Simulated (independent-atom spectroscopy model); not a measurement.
# Li₆OsN₄: ion backscattering

Material: Li₆OsN₄, density 4.483 g/cm³ (from a DFT-relaxed cell). Simulated ion backscattering from a thin film (Rutherford cross sections with L'Ecuyer screening, mean atomic weights, no energy loss or resonances); ideal resolution, and atoms about as light as the ion give no peak.

Conditions: 1.5 MeV ⁴He ions, scattering angle 150°.

```
energy (keV)  assignment  relative intensity  kinematic factor  cross section (b/sr)
         127          Li                0.47            0.0844                0.0116
         500           N                 3.0            0.3333                 0.112
        1387          Os               100.0            0.9245                  14.9
```
